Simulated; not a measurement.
## Bi₂Se₃ at a changed volume — Bi-209 nuclear quadrupole resonance

Cell: a structure deposited in the COD, relaxed with PBE at fixed cell and then changed (volume scaled by 0.96, ions relaxed).

```
Bi Se
1.0
     1.93840    1.11914    9.01910
    -1.93840    1.11914    9.01910
     0.00000   -2.23828    9.01910
Bi Se
2 3
Direct
  0.59706 0.59706 0.59706
  0.40294 0.40294 0.40294
  0.79676 0.79676 0.79676
  0.20324 0.20324 0.20324
  0.00000 0.00000 0.00000
```

Sites (sets of like atoms) are named by element and the number of their first atom in this list.

Level of theory: DFT, PBE, plane waves and PAW, scalar-relativistic, 420 eV cutoff, Γ-centred 14×14×14 k-points, Fermi–Dirac smearing 0.05 eV.

Bi-209: I = 9/2, Q = -516.0 mb (year-2017 value). Static lattice, zero field.

(1) At which frequencies do the Bi-209 NQR lines lie?

## Answers

(1) For I = 9/2 and η = 0 the lines are |C_Q|/24 times 1, 2, 3 and 4; η shifts the lowest up most.

| site | atoms | V_zz (10²¹ V/m²) | C_Q (MHz) | η | line frequencies (MHz) |
| --- | --- | --- | --- | --- | --- |
| Bi | 1, 2 | 3.13 | -39.0 | 0.00 | 1.63, 3.25, 4.88, 6.50 |

An axis of threefold or higher order runs through Bi, so V_zz lies along it and η is zero.

The run finds no gap above 0.1 eV (a metal, or nearly one), so the gradients can move by 10 % or more with the k-mesh. Spin–orbit coupling is left out, which by the program's warning shifts gradients at and beside heavy atoms such as Bi by some per cent, and by up to a factor of two. Newer work puts Q(²⁰⁹Bi) near −420 mb, which would lower these couplings by about a fifth. At this changed cell the PBE pressure is 16 GPa.

The relaxation (4 steps) took 3.6 min of wall time (3.4 min of CPU time) and 1.5 GiB at its peak, on 1 thread of Intel Xeon 6975P-C (Granite Rapids) (x86_64; 16 cores open to the job, memory cap 3.0 GiB, no GPU), a shared host with a load of 0.5 a core.
